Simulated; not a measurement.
Input file for the program:

Input:
```yaml
crystal:
  lattice:
    - [0.0, 3.5226818922, 3.5226818922]
    - [3.5226818922, 0.0, 3.5226818922]
    - [3.5226818922, 3.5226818922, 0.0]
  atoms:
    - { symbol: Ba, position: [0.0, 0.0, 0.0] }
    - { symbol: Te, position: [0.5, 0.5, 0.5] }
kpoints:
  mp_grid: { grid: [5, 5, 5] }
  band_path:
    path:
      - [[0.0, 0.0, 0.0], [0.5, 0.0, 0.5], [0.625, 0.25, 0.625]]  # Γ-X-U
      - [[0.375, 0.375, 0.75], [0.0, 0.0, 0.0], [0.5, 0.5, 0.5], [0.5, 0.25, 0.75], [0.5, 0.0, 0.5]]  # K-Γ-L-W-X
      - [[0.0, 0.0, 0.0], [0.0, 0.5, 0.5]]
    npoints: 5
hamiltonian:
  xc: hse06
  pseudopotentials: { kind: paw }
scf:
  n_extra_bands: 8
  occupations: { method: fixed }
checkpoint: { write: static.run }
output:
  forces: true
  stress: true
  eigenvalues: true
  dos:
    e_range: [-15.0, 12.0]
    de: 0.05
    projected: { site_lists: { cell: [Ba, Te] } }
```

Output (shortened):

```
WARN output.stress: scf.convergence.dr2_threshold = 1e-7 eV (the SCF's general default) is looser than the 2e-10 eV advised for a printed stress (1e-10 eV for …
WARN output.stress: scf.exx.energy_threshold = 1e-6 eV is looser than the 2e-8 eV advised for a stress under a hybrid functional (1e-8 eV for each atom of the …
Pseudopotential: Ba, paw, valence charge 10
Pseudopotential: Te, paw, valence charge 16
Functional definition: HSE06
davidson cushion auto → on  (no smearing: the cushion is to keep the highest requested band from converging to the state above it …
Crystal: 2 atoms, lattice volume = 87.428 Å³
Basis set: ecut = 420 eV, 1687 PW (Γ), exchange–correlation on 72×72×72 points (8 copies of the dense FFT grid, shifted against one another)
Bands: 21, of which v1, the nominal top of the filled ones, is band 13 counted from 1 (12 counted from 0)
Symmetry: 48 space group operations
Space group: Fm-3m (ITA 225), of the structure as read, at distance tolerance 4.4e-5 Å
k-points: 10 of 125
SCF iter   1: F=—  HF=-12933.136724 eV  |F-HF|=—  |Δ(HF+E_count)|=         —  Δρ=8.48e-4  dr2=1.61e-3  ethr=1.77e-3  ⟨swp⟩=12.4  Hψ=1326  notcnv=0
preconditioner: auto → none
iter 2 solved again at ethr=3.22e-7 eV; its pass at ethr=6.18e-6 eV (dr2=8.38e-5 eV) is discarded
SCF iter   2: F=-12933.136933 eV  HF=-12933.136958 eV  |F-HF|=2.48e-5  |Δ(HF+E_count)|=   2.34e-4  Δρ=2.94e-4  dr2=8.77e-5  ethr=3.22e-7  ⟨swp⟩=4.0  Hψ=1337  notcnv=0  defer=2
SCF 1 stopped early in 2 iterations: F = -12933.136933 eV  dr2 = 8.77e-5
Crystal: 2 atoms, lattice volume = 87.428 Å³
Exchange kernel: α = 0.2500, screened, ω = 0.2079 Å⁻¹, Wigner–Seitz truncation, v(0) = 1046.7622 eV·Å³, q-mesh 5×5×5, nearest image of the exchange supercell L …
Frozen-core exchange: fock
SCF iter   1: F=—  HF=-12942.751031 eV  |F-HF|=—  |Δ(HF+E_count)|=         —  Δρ=2.44e-3  dr2=1.23e-2  ethr=3.37e-6  ⟨swp⟩=10.7  Hψ=1294  notcnv=0
preconditioner: auto → none
SCF iter   2: F=—  HF=-12942.746630 eV  |F-HF|=—  |Δ(HF+E_count)|=   4.40e-3  Δρ=9.70e-4  dr2=8.49e-4  ethr=3.37e-6  ⟨swp⟩=5.3  Hψ=874  notcnv=0
SCF iter   3: F=—  HF=-12942.749660 eV  |F-HF|=—  |Δ(HF+E_count)|=   3.03e-3  Δρ=6.59e-4  dr2=2.49e-4  ethr=2.19e-6  ⟨swp⟩=5.8  Hψ=788  notcnv=0  defer=1
SCF iter   4: F=—  HF=-12942.749654 eV  |F-HF|=—  |Δ(HF+E_count)|=   6.14e-6  Δρ=3.06e-4  dr2=5.46e-5  ethr=9.24e-7  ⟨swp⟩=3.9  Hψ=537  notcnv=0  defer=3
SCF iter   5: F=—  HF=-12942.749659 eV  |F-HF|=—  |Δ(HF+E_count)|=   4.86e-6  Δρ=1.00e-5  dr2=5.47e-6  ethr=1.75e-7  ⟨swp⟩=4.1  Hψ=556  notcnv=0
SCF iter   6: F=-12942.749702 eV  HF=-12942.749704 eV  |F-HF|=1.72e-6  |Δ(HF+E_count)|=   4.48e-5  Δρ=3.54e-5  dr2=2.72e-6  ethr=4.03e-10  ⟨swp⟩=9.0  Hψ=1191  notcnv=0  defer=17
SCF 2 stopped early in 6 iterations: F = -12942.749702 eV  dr2 = 2.72e-6
hybrid outer 1: dexx = +3.586e-3 eV, tail = 5.22e-5 eV
Crystal: 2 atoms, lattice volume = 87.428 Å³
Exchange kernel: α = 0.2500, screened, ω = 0.2079 Å⁻¹, Wigner–Seitz truncation, v(0) = 1046.7622 eV·Å³, q-mesh 5×5×5, nearest image of the exchange supercell L …
Frozen-core exchange: fock
SCF iter   1: F=—  HF=-12942.749751 eV  |F-HF|=—  |Δ(HF+E_count)|=         —  Δρ=2.55e-5  dr2=1.27e-6  ethr=1.00e-6  ⟨swp⟩=5.8  Hψ=546  notcnv=0
preconditioner: auto → none
SCF iter   2: F=—  HF=-12942.749751 eV  |F-HF|=—  |Δ(HF+E_count)|=   3.13e-7  Δρ=7.71e-6  dr2=3.79e-8  ethr=4.86e-9  ⟨swp⟩=5.7  Hψ=791  notcnv=0
SCF iter   3: F=-12942.749751 eV  HF=-12942.749751 eV  |F-HF|=1.82e-10  |Δ(HF+E_count)|=   3.67e-9  Δρ=1.45e-6  dr2=1.21e-8  ethr=1.05e-10  ⟨swp⟩=4.7  Hψ=633  notcnv=0  defer=6
SCF 3 converged in 3 iterations: F = -12942.749751 eV  dr2 = 1.21e-8
  Residual-converged pass: ⟨swp⟩=3.5  Hψ=506  notcnv=0  max |occ|·‖R‖ = 2.4e-6 eV (tolerance 2.4e-6 eV)  dr2=1.21e-8  dr2_onsite=1.11e-10  max |Δocc| = 0.0e0
hybrid outer 2: dexx = +9.385e-8 eV, tail = 2.76e-8 eV, Δε = 2.25e-3 eV (about 1.53e-4 eV left of the loop's levels)
the search or the solves at the SCF's close seem to have found levels that the self-consistency loop had missed (the run counts 1) …
NSCF: frozen V_eff on 38 k-points
hybrid SCF converged: 2 outer / 9 inner (+2 warm-up), last move |dexx| = 9.39e-8 eV, tail = 2.76e-8 eV
Stability not checked (fock_operator)
Free energy (F): -12942.749751 eV
Frozen-core exchange: fock
Harris-Foulkes:  -12942.749751 eV  (|F-HF|=1.82e-10)
Internal energy: -12942.749751 eV  (E = F + TS)
E sigma→0 (E₀):  -12942.749751 eV
Fermi energy:    5.703770 eV
--- Per-component energies (eV) ---
  E_band       = -384.906907
  E_kinetic    = 348.969381
  E_local      = -1867.366205  (includes V_loc(G=0)·N_el)
  E_nonlocal   = -254.664871
  E_hartree    = 1046.619253
  E_xc         = -236.021507
  E_vxc        = -193.708495  (∫ρ·V_xc dr)
  E_exx        = -64.178721  (= α·E_x^exact, valence–valence)
  E_paw        = -9891.423725  (= ΣΔE_a)
  E_vpaw       = -383.016626  (= ΣTr[D̂ρ^β])
  E_aug_tail   = -0.000200  (compensation charges beyond the density's cutoff)
  E_ewald      = -2024.354218
  E_core_change = -0.328936  (= ΣΔE_core)
  E_smearing   =  0.000000  (= −TS)
  E_closure    = -0.000001  (closes the sum)
  Σ components = -12942.749751   (vs F -12942.749751, Δ=0.00e0)
  [band-id]    e_kinetic+e_local+e_nonlocal+2·e_hartree+e_vxc+2·e_exx+e_vpaw+e_augmentation_tail = -384.905953   (vs E_band -384.906907, Δ=9.54e-4)
--- Forces (eV/Å), atoms counted from 1 ---
  atom   1  Ba     0.00000000     0.00000000     0.00000000
  atom   2  Te     0.00000000     0.00000000     0.00000000
  max |Σ_I F_I| component: 0.0 eV/Å
--- Stress (GPa, compression-positive) ---
       -0.005874       0.000000       0.000000
        0.000000      -0.005874       0.000000
        0.000000       0.000000      -0.005874
  P = ⅓ Tr σ = -0.0059 GPa (-0.059 kbar)
--- Band table (eV; the first three rows and the last of 10) ---
  k-point 0: bands = ["-31.3800", "-31.3800", "-31.3710", "-31.3710", "-31.3710", "-23.1793", "-7.2751", "-7.2751", "-7.2751", "-4.6233", "5.7038", "5.7038", "5.7038", "9.4004", "9.5418", "9.5418", "9.5418", "10.1508", "10.1508", "13.0780", "16.9209"]
  k-point 1: bands = ["-31.3800", "-31.3800", "-31.3710", "-31.3710", "-31.3710", "-23.1745", "-7.4561", "-7.2774", "-7.2774", "-4.3287", "4.6833", "5.2385", "5.2385", "9.5630", "10.0258", "10.0258", "10.8361", "11.1775", "11.1775", "14.1459", "15.8762"]
  k-point 2: bands = ["-31.3799", "-31.3799", "-31.3709", "-31.3709", "-31.3709", "-23.1668", "-7.6982", "-7.2811", "-7.2811", "-3.8831", "3.5700", "4.6844", "4.6844", "10.2071", "11.2311", "11.2311", "11.8432", "13.1713", "13.1713", "14.1667", "14.1667"]
  k-point 9: bands = ["-31.3800", "-31.3799", "-31.3710", "-31.3709", "-31.3708", "-23.1617", "-7.5340", "-7.3972", "-7.3522", "-4.1228", "4.1977", "4.7080", "4.8761", "9.5226", "10.8345", "11.3275", "12.2750", "12.4260", "13.4916", "14.5321", "14.7505"]
```

Cost: roughly 12 core-minutes on shared cores.

The cell was relaxed with HSE06 under the symmetry of its start. Scalar-relativistic: spin–orbit coupling is off unless named, which matters more the heavier the elements.

Potentials: the later of the program's two PAW sets.

The program is a plane-wave DFT code.
